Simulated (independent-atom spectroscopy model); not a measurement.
# X-ray reflectivity of Nb / GaN / CoSi₂ / Co / MgO

Simulated: specular X-ray reflectivity by Parratt recursion with Névot-Croce roughness and Henke factors; no beam divergence or background; θ is the grazing angle of incidence, not 2θ. Photon energy 8047.8 eV; layers from the top.

```csv
layer,density (g/cm³),thickness (nm),roughness of its top (nm)
Nb,7.43,14.7,0.35
GaN,6.06,5.64,0.13
CoSi₂,4.72,19.8,0.36
Co,7.9,17.6,0.41
MgO,3.58,substrate,0.52
```

```
θ (°)  log₁₀ R
 0.07    -0.01
 0.09    -0.01
 0.11    -0.02
 0.13    -0.02
 0.15    -0.02
 0.17    -0.03
 0.19    -0.03
 0.21    -0.04
 0.23    -0.04
 0.25    -0.05
 0.27    -0.06
 0.29    -0.07
 0.31    -0.09
 0.33    -0.12
 0.35    -0.16
 0.37    -0.32
 0.39    -0.45
 0.41    -0.60
 0.43    -1.12
 0.45    -1.25
 0.47    -1.20
 0.49    -1.25
 0.51    -1.94
 0.53    -1.64
 0.55    -1.38
 0.57    -1.68
 0.59    -1.92
 0.61    -1.74
 0.63    -1.81
 0.65    -1.84
 0.67    -1.88
 0.69    -2.41
 0.71    -3.01
 0.73    -2.20
 0.75    -2.24
 0.77    -2.82
 0.79    -2.50
 0.81    -2.21
 0.83    -2.28
 0.85    -2.34
```

The reflectivity stays below one half from 0.37° on. Away from its ends the grid shows 5 minima deeper than 0.02 in log₁₀ R, and log₁₀ R is -2.3 at 0.85°. Above the critical angle this step would barely resolve the fastest fringes.
